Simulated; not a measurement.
Relaxed-ion elastic tensor of BaHfO3 (cubic perovskite, Pm-3m) in GPa (Voigt order), PBEsol in a plane-wave PAW code; density 8.40 g/cm³, 14.38 Å³ per atom.

```tsv
	1	2	3	4	5	6
1	342	82.6	82.6	0.0	0.0	0.0
2	82.6	342	82.6	0.0	0.0	0.0
3	82.6	82.6	342	0.0	0.0	0.0
4	0.0	0.0	0.0	92.4	0.0	0.0
5	0.0	0.0	0.0	0.0	92.4	0.0
6	0.0	0.0	0.0	0.0	0.0	92.4
```

Q: Is the crystal mechanically stable?

A: Yes: the smallest eigenvalue of C is 92.4 GPa.

Q: Work out the Voigt, Reuss and Hill averages.

A: K_V = 169, K_R = 169, K_H = 169; G_V = 107, G_R = 104, G_H = 106 GPa.

Q: Give Young's modulus, Poisson's ratio, Pugh's ratio and the universal anisotropy index.

A: E = 9KG/(3K + G) = 263 GPa; ν = 0.24; K/G = 1.60 (brittle by the Pugh limit of 1.75); A_U = 5G_V/G_R + K_V/K_R − 6 = 0.14.

Q: Estimate the sound speeds and the Debye temperature.

A: v_l = √((K + 4G/3)/ρ) = 6080 m/s, v_t = √(G/ρ) = 3550 m/s, mean 3940 m/s; Θ = (h/k)(3n/4πV)^(1/3) v_m = 482 K.

Q: Give the Zener ratio and Young's modulus along [100], [110] and [111].

A: A = 2C44/(C11 − C12) = 0.71; 1/E = S11 − 2(S11 − S12 − S44/2)Γ with Γ = 0, 1/4, 1/3 gives 310, 250, 234 GPa.

The cell was relaxed with PBEsol under the symmetry of its start. No spin polarisation was allowed. Scalar-relativistic: spin–orbit coupling is off unless named, which matters more the heavier the elements.

Potentials: the earlier of the program's two PAW sets. The files were generated under PBE; for other functionals the program regenerates the frozen cores, and for LDA and PBEsol the local potential too.
